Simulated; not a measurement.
Formation energies at 0 K from r²SCAN in a plane-wave PAW code, against the elements in the same set-up, with no fitted corrections:

```json
[
 {"phase": "TaNi2, MoSi2 or CaC2 type", "ΔH_f (eV/atom)": "-0.320"},
 {"phase": "Ta2Ni, I4/mcm (Ta on 8h, Ni on 4a)", "ΔH_f (eV/atom)": "-0.253"},
 {"phase": "TaNi3, I4/mmm (Ta on 2a, Ni on 2b, Ni on 4d)", "ΔH_f (eV/atom)": "-0.342"}
]
```

Problem. Is TaNi3, I4/mmm (Ta on 2a, Ni on 2b, Ni on 4d) stable against these phases and the elements?

Solution. The lowest competing mixture is 0.75 TaNi2 + 0.25 Ni (fractions of atoms) at -0.240 eV/atom, so it lies 102 meV/atom below it and is stable within this set. The full set behind this holds at least three quarters of the ordered compounds of these elements in the selection from the Crystallography Open Database that was checked; others could change the result.

Standing as an ambient phase not checked: TaNi3, I4/mmm (Ta on 2a, Ni on 2b, Ni on 4d); TaNi2, MoSi2 or CaC2 type; Ta2Ni, I4/mcm (Ta on 8h, Ni on 4a). Began spin-polarised and lost the moments: TaNi2, MoSi2 or CaC2 type; Ta2Ni, I4/mcm (Ta on 8h, Ni on 4a). All cells were relaxed under the symmetry of their starts (and spin orders); stability against distortions was not tested throughout. Rows with no word on spin ran without spin polarisation. Scalar-relativistic: spin–orbit coupling is off unless named, which matters more the heavier the elements.

Potentials: the later of the program's two PAW sets.

Formation energies count from the lowest solids of the elements computed at the same level, not from gases.
